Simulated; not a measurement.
**InP: computed property card**

InP:
```xyz
8
Lattice="4.1522 0.0000 0.0000 -2.0761 3.5959 0.0000 0.0000 0.0000 13.5959" Properties=species:S:1:pos:R:3 pbc="T T T"
In     2.0761     1.1986    13.5958
P      2.0761     1.1986     2.5521
In     0.0000     0.0000     3.4006
P      0.0000     0.0000     5.9438
In     0.0000     2.3973     6.7979
P      0.0000     2.3973     9.3501
In     0.0000     0.0000    10.1985
P      0.0000     0.0000    12.7417
```

Space group P6_3mc (No. 186); conventional cell a = 4.152 Å, b = 4.152 Å, c = 13.596 Å, α = 90.00°, β = 90.00°, γ = 120.00°.

Method: PBEsol in a plane-wave PAW code. Structure relaxed to zero pressure with the same functional. Other levels are named where they apply.

Cell and energy:

* **Volume per atom**: 25.38 Å³
* **Density**: 4.77 g/cm³
* **Formation energy from the elements (no fitted shifts)**: -0.21 eV/atom

Electronic structure:

- Band gap: 0.60 eV (direct)
- Valence-band maximum: at Γ
- Conduction-band minimum: at Γ
- Electron effective mass: 0.049 mₑ (isotropic)
- Hole effective mass, band 1 of 2 at the edge: 1.1 along x, 0.99 along z (mₑ)
- Hole effective mass, band 2 of 2 at the edge: 0.048 along x, 0.99 along z (mₑ)

Dielectric response:

- Electronic dielectric constant ε∞ (DFPT) = 11.2 (xx = yy), 11.2 (zz)
- Born charges (a third of the trace) = In +2.47 to +2.48, P -2.48 to -2.47 e
- Largest static χ(2) component = 260 pm/V

The start of the workflow was typed in or built on a structure type; the Crystallography Open Database copy checked does not list it. It is not the phase usual at ambient conditions (space group No. 216). The cell was relaxed with PBEsol under the symmetry of its start; whether a distortion lowers the energy is not shown. The references are the lowest solids computed at this level, not always the standard phases. Spin–orbit coupling is left out wherever it is not named.

Potentials: the later of the program's two PAW sets.
